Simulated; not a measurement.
Input file for the unnamed code:

Unnamed-code input:
```yaml
crystal:
  lattice:
    - [0.0, 2.1020184931, 2.1020184931]
    - [2.1020184931, 0.0, 2.1020184931]
    - [2.1020184931, 2.1020184931, 0.0]
  atoms:
    - { symbol: O, position: [0.0, 0.0, 0.0] }
    - { symbol: Mg, position: [0.5, 0.5, 0.5] }
kpoints:
  mp_grid: { grid: [11, 11, 11] }
hamiltonian:
  xc: r2scan
  pseudopotentials: { kind: paw }
scf:
  occupations: { method: gaussian, width: 0.01 }
relax:
  f_tol: 0.01
  max_steps: 60
  cell: { stress_tol: 0.03 }
output: { eigenvalues: true }
```

Output (shortened):

```
Relaxation: its limit of steps is 60 (relax.max_steps)
Pseudopotentials: kind: paw
Pseudopotential: O, paw, valence charge 6
Pseudopotential: Mg, paw, valence charge 10
Functional definition: r2SCAN
Crystal: 2 atoms, lattice volume = 18.575 Å³
Basis set: ecut = 500 eV, 459 PW (Γ), exchange–correlation on 96×96×96 points (64 copies of the dense FFT grid, shifted against one another)
Bands: 12, of which v1, the nominal top of the filled ones, is band 8 counted from 1 (7 counted from 0)
Symmetry: 48 space group operations
Space group: Fm-3m (ITA 225), of the structure as read, at distance tolerance 2.6e-5 Å
k-points: 56 of 1331
PAW frozen core: O, regenerated for the run's functional
PAW frozen core: Mg, regenerated for the run's functional
Initial wavefunctions: pseudopotential atomic-orbital guess
Eigensolver: davidson
Functional: x = r2scan, c = r2scan; τ floored in thin density (d = 2e-4 eV/Å³)
SCF iter   1: F=—  HF=-2498.250254 eV  |F-HF|=—  |Δ(HF+E_count)|=         —  Δρ=9.88e-3  dr2=1.06e-2  dr2_τ=7.18e-2  ethr=1.77e-3  ⟨swp⟩=5.9  Hψ=4009  notcnv=0
all-band conjugate gradients solve this SCF's bands
preconditioner: auto → none
SCF iter   2: F=—  HF=-2498.334945 eV  |F-HF|=—  |Δ(HF+E_count)|=   8.47e-2  Δρ=4.78e-3  dr2=1.60e-3  dr2_τ=2.56e-4  ethr=6.60e-5  ⟨swp⟩=3.0  Hψ=1964  notcnv=0
SCF iter   3: F=—  HF=-2498.335011 eV  |F-HF|=—  |Δ(HF+E_count)|=   6.57e-5  Δρ=9.97e-4  dr2=1.12e-4  dr2_τ=1.75e-5  ethr=1.00e-5  ⟨swp⟩=3.0  Hψ=1139  notcnv=0
SCF iter   4: F=—  HF=-2498.335003 eV  |F-HF|=—  |Δ(HF+E_count)|=   8.02e-6  Δρ=3.55e-4  dr2=1.56e-5  dr2_τ=2.23e-6  ethr=7.02e-7  ⟨swp⟩=2.0  Hψ=829  notcnv=0
SCF iter   5: F=—  HF=-2498.334998 eV  |F-HF|=—  |Δ(HF+E_count)|=   4.93e-6  Δρ=2.90e-5  dr2=6.28e-8  dr2_τ=2.13e-8  ethr=9.78e-8  ⟨swp⟩=2.0  Hψ=888  notcnv=0
SCF iter   6: F=-2498.334998 eV  HF=-2498.334998 eV  |F-HF|=1.53e-10  |Δ(HF+E_count)|=   1.12e-7  Δρ=1.00e-5  dr2=3.97e-9  dr2_τ=1.36e-9  ethr=3.92e-10  ⟨swp⟩=2.1  Hψ=2244  notcnv=0
SCF 1 converged in 6 iterations: F = -2498.334998 eV  dr2 = 3.97e-9
relax step   1: F+E_penalty+E_count = -2498.33499775 eV  Δ(F+E_penalty+E_count) = +0.000e0 eV  max|allowed force component| = 0.0 eV/Å  Δτ_max = 0.0000 Å  P = +0.050 GPa  Ω = 18.575 Å³  (6 SCF iters, dr2 threshold 1.00e-7 eV, accepted)
density extrapolation: transplant  |δρ|_rms = 6.957e-2 e/Å³  SAD shift = 2.057e-4 e/Å³
Crystal: 2 atoms, lattice volume = 18.578 Å³
Initial density: handed on by an earlier stage of this run
Initial wavefunctions: those handed on with the density
iter 1 solved again at ethr=1.16e-10 eV; its pass at ethr=3.10e-3 eV (dr2=1.86e-8 eV) is discarded
SCF iter   1: F=—  HF=-2498.334997 eV  |F-HF|=—  |Δ(HF+E_count)|=         —  Δρ=1.07e-5  dr2=1.66e-8  dr2_τ=9.69e-8  ethr=1.16e-10  ⟨swp⟩=2.2  Hψ=4731  notcnv=0
preconditioner: auto → none
SCF iter   2: F=-2498.334997 eV  HF=-2498.334997 eV  |F-HF|=1.33e-9  |Δ(HF+E_count)|=   7.39e-8  Δρ=6.21e-6  dr2=2.53e-9  dr2_τ=5.30e-10  ethr=3.84e-11  ⟨swp⟩=2.1  Hψ=2311  notcnv=0
SCF 2 converged in 2 iterations: F = -2498.334997 eV  dr2 = 2.53e-9
relax step   2: F+E_penalty+E_count = -2498.33499715 eV  Δ(F+E_penalty+E_count) = +5.944e-7 eV  max|allowed force component| = 0.0 eV/Å  Δτ_max = 0.0000 Å  P = +0.028 GPa  Ω = 18.578 Å³  energy of the carried Pulay correction = -1.175e-6 eV  (2 SCF iters, dr2 threshold 6.14e-9 eV, accepted)
Crystal: 2 atoms, lattice volume = 18.578 Å³
Initial wavefunctions: pseudopotential atomic-orbital guess (no wavefunctions were taken with the density)
iter 1 solved again at ethr=3.34e-8 eV; its pass at ethr=3.10e-3 eV (dr2=5.35e-6 eV) is discarded
SCF iter   1: F=—  HF=-2498.334996 eV  |F-HF|=—  |Δ(HF+E_count)|=         —  Δρ=6.06e-6  dr2=2.58e-9  dr2_τ=4.72e-10  ethr=3.34e-8  ⟨swp⟩=3.4  Hψ=5839  notcnv=0
preconditioner: auto → none
SCF iter   2: F=—  HF=-2498.334997 eV  |F-HF|=—  |Δ(HF+E_count)|=   1.12e-6  Δρ=3.27e-6  dr2=6.42e-10  dr2_τ=9.33e-11  ethr=1.61e-11  ⟨swp⟩=2.2  Hψ=1105  notcnv=0
SCF iter   3: F=—  HF=-2498.334997 eV  |F-HF|=—  |Δ(HF+E_count)|=  4.22e-10  Δρ=4.85e-7  dr2=3.52e-11  dr2_τ=5.70e-12  ethr=4.01e-12  ⟨swp⟩=2.0  Hψ=801  notcnv=0
SCF iter   4: F=-2498.334997 eV  HF=-2498.334997 eV  |F-HF|=3.64e-12  |Δ(HF+E_count)|=  1.09e-11  Δρ=1.69e-7  dr2=4.01e-12  dr2_τ=5.72e-13  ethr=1.00e-12  ⟨swp⟩=5.6  Hψ=2497  notcnv=0
SCF 3 converged in 4 iterations: F = -2498.334997 eV  dr2 = 4.01e-12
relax step   3: F+E_penalty+E_count = -2498.33499715 eV  Δ(F+E_penalty+E_count) = -1.519e-10 eV  max|allowed force component| = 0.0 eV/Å  Δτ_max = 0.0000 Å  P = +0.028 GPa  Ω = 18.578 Å³  stress off target by 2.84e-2 GPa  SCF on the basis re-selected at this cell (its energy is not comparable with the rows above)  (4 SCF iters)
basis re-selected at this cell: Δ(F+E_penalty+E_count) = -1.519e-10 eV, ΔP = +0.000 GPa vs the last step
the relaxation is at rest under the 48 symmetry operations that the run kept from its start: a minimum is not shown …
SCF converged after 4 iterations
Stability not checked (too_few_readings)
Free energy (F): -2498.334997 eV
Harris-Foulkes:  -2498.334997 eV  (|F-HF|=3.64e-12)
Internal energy: -2498.334997 eV  (E = F + TS)
E sigma→0 (E₀):  -2498.334997 eV
Fermi energy:    10.629946 eV
--- Per-component energies (eV) ---
  E_band       = -311.212678
  E_kinetic    = 256.750895
  E_local      = -1601.478803  (includes V_loc(G=0)·N_el)
  E_nonlocal   = 142.538454
  E_hartree    = 554.962931
  E_xc         = -103.294821
  E_vxc        = -149.072026  (∫ρ·V_xc dr)
  E_paw        = -455.983749  (= ΣΔE_a)
  E_vpaw       = -79.515047  (= ΣTr[D̂ρ^β])
  E_aug_tail   = 0.001031  (compensation charges beyond the density's cutoff)
  E_vtau       = 9.636953  (kinetic-family band-sum trace: ∫τ·v_τ [+ j·A + Jᵃ·Aᵃ] dr)
  E_ewald      = -1291.772785
  E_core_change = -0.058149  (= ΣΔE_core)
  E_smearing   =  0.000000  (= −TS)
  E_closure    =  0.000000  (closes the sum)
  Σ components = -2498.334997   (vs F -2498.334997, Δ=0.00e0)
  [band-id]    e_kinetic+e_local+e_nonlocal+2·e_hartree+e_vxc+e_vpaw+e_augmentation_tail+e_vtau = -311.212681   (vs E_band -311.212678, Δ=-2.47e-6)
--- Forces (eV/Å), atoms counted from 1 ---
  atom   1  O      0.00000000     0.00000000     0.00000000
  atom   2  Mg     0.00000000     0.00000000     0.00000000
  max |Σ_I F_I| component: 0.0 eV/Å
--- Stress (GPa, compression-positive) ---
        0.028378       0.000000       0.000000
        0.000000       0.028378       0.000000
        0.000000       0.000000       0.028378
  P = ⅓ Tr σ = 0.0284 GPa (0.284 kbar)
  The stress holds the Pulay correction. Without it, at fixed plane waves, as pw.x and ABINIT print it: P = -0.0507 GPa
  The stress includes an estimate of the error left by incomplete SCF convergence (largest component -0.0001 GPa).
--- Band table (eV; the first three rows and the last of 56) ---
  k-point 0: bands = ["-67.1156", "-32.1944", "-32.1944", "-32.1944", "-10.4445", "7.7871", "7.7871", "7.7871", "13.4728", "24.6444", "24.6444", "24.6444"]
  k-point 1: bands = ["-67.1150", "-32.2014", "-32.1950", "-32.1950", "-10.3543", "7.2582", "7.7287", "7.7287", "13.9900", "23.5660", "24.8576", "24.8576"]
  k-point 2: bands = ["-67.1133", "-32.2203", "-32.1968", "-32.1968", "-10.1030", "6.0971", "7.5764", "7.5764", "15.0751", "22.1277", "25.3432", "25.3432"]
  k-point 55: bands = ["-67.1048", "-32.2472", "-32.2442", "-32.2227", "-8.8783", "4.6794", "4.8923", "6.1442", "20.0881", "20.8213", "21.2641", "24.8633"]
  band table: 12 of 12 bands, residual norms ≤ 1.0e-3 eV
--- Relaxed structure (2 steps of the walk, 2 accepted, 1 SCFs on fresh bases) ---
  F+E_penalty+E_count = -2498.33499715 eV   max|allowed force component| = 0.0 eV/Å   (the final SCF, on the basis selected at the relaxed cell)
to start a new deck from the relaxed geometry:
  cell:  # Å, volume = 18.5778 Å³
    - [0.0, 2.102108246217904, 2.102108246217904]
    - [2.102108246217904, 0.0, 2.102108246217904]
    - [2.102108246217904, 2.102108246217904, 0.0]
  atoms:
    - { symbol: O, position: [0.0, 0.0, 0.0] }
    - { symbol: Mg, position: [0.5, 0.5, 0.5] }
```

Cost: around 8 core-seconds (rough) on shared cores.

The r²SCAN relaxation kept the symmetry of its start.

Potentials: the later of the program's two PAW sets.

The unnamed code is a plane-wave DFT program.
